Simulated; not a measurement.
Here is the system:

BeSe:
```
BeSe
1.0
    0.00000     2.58886     2.58886
    2.58886     0.00000     2.58886
    2.58886     2.58886     0.00000
Be Se
1 1
Direct
  0.50000   0.50000   0.50000
  0.75000   0.75000   0.75000
```

This is the PBE-relaxed structure.

Q: All from PBE (plane waves, PAW), unless another level is named. Estimate the electronic dielectric constant ε∞ (DFPT).

A: 6.00.

Q: What about the Bader charges?

A: Be +1.57, Se -1.57 e.

Q: Next, the static dielectric constant ε0 (ions relaxed, cell fixed)?

A: 7.79.

Q: Give the largest static χ(2) component.

A: 5.6 pm/V.

Space group F-43m (zinc blende). The PBE relaxation started from a rhombohedral α-GeTe-type cell and ended in this cubic structure; phonons on a q-mesh show no instability. The volume moved by 28 % from the start of the relaxation. Scalar-relativistic: spin–orbit coupling is off unless named, which matters more the heavier the elements.

Potentials: the later of the program's two PAW sets.
